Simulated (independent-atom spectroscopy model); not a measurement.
# Ion backscattering of Rb₂ScAuCl₆

Material: Rb₂ScAuCl₆, density 3.58 g/cm³ (from a DFT-relaxed cell). Simulated ion backscattering from a thin film (Rutherford cross sections with L'Ecuyer screening, mean atomic weights, no energy loss or resonances); ideal resolution, and atoms about as light as the ion give no peak.

Input settings:

```yaml
task: "rbs"
elements: ["Rb", "Sc", "Au", "Cl"]
counts: [2, 1, 1, 6]
density: 3.58   # g/cm^3
ion: "Li"
ion_energy: 2.0   # MeV
scattering_angle: 160   # deg
```

Conditions: 2 MeV ⁷Li ions, scattering angle 160°.

```tsv
energy (keV)	assignment	relative intensity	kinematic factor	cross section (b/sr)
918	Cl	26.4	0.4592	0.828
1086	Sc	6.9	0.5430	1.30
1453	Rb	44.1	0.7267	4.15
1742	Au	100.0	0.8709	18.8
```

Problem. How do the shares of the listed intensity compare with the atomic fractions?

Solution. Au: 56.4 % of the intensity, 10.0 % of the atoms; Rb: 24.9 % of the intensity, 20.0 % of the atoms; Cl: 14.9 % of the intensity, 60.0 % of the atoms; Sc: 3.9 % of the intensity, 10.0 % of the atoms. The Rutherford cross section grows roughly as Z².
